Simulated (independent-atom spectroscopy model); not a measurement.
## Dy₃Fe₂Si₃: electron backscattering and penetration

Material: Dy₃Fe₂Si₃, density 7.762 g/cm³ (from a DFT-relaxed cell). Monte Carlo simulation with 6000 electron tracks, free-atom Dirac elastic cross sections and the Joy-Luo stopping power; no straggling, secondaries or channelling.

Beam tilt 30° from the normal.

| beam (keV) | backscatter coefficient | mean exit energy / beam energy | depth holding 99 % of tracks (nm) | median deposition depth (nm) | radius holding 90 % of exits (nm) |
| --- | --- | --- | --- | --- | --- |
| 2 | 0.39 | 0.71 | 40 | 11 | 19 |
| 3 | 0.40 | 0.72 | 68 | 19 | 34 |
| 30 | 0.44 | 0.76 | 2300 | 660 | 1300 |

Run: 1.1 s of CPU time on 1 thread of Intel(R) Xeon(R) Processor @ 2.60GHz (shared host), peak memory 0.87 GiB.
